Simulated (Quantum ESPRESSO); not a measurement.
```
CELL_PARAMETERS angstrom
      2.00500     1.15759     6.53932
     -2.00500     1.15759     6.53932
      0.00000    -2.31517     6.53932
ATOMIC_POSITIONS crystal
  Al 0.99972 0.99972 0.99972
  Ga 0.50013 0.50013 0.50013
  As 0.12497 0.12497 0.12497
  As 0.62519 0.62519 0.62519
```

Cell and atoms were relaxed with PBEsol from Materials Project entry mp-1228891, within its symmetry.

Task: What does norm-conserving PBE (Quantum ESPRESSO, 84 Ry, scalar-relativistic) give for the electronic structure near the Fermi level?

Result: The PBE gap is direct, 0.89 eV at Γ. Spin-orbit splittings are left out.

The structure is a Materials Project entry; no match was found in the copy of COD used, and its stability was not checked.
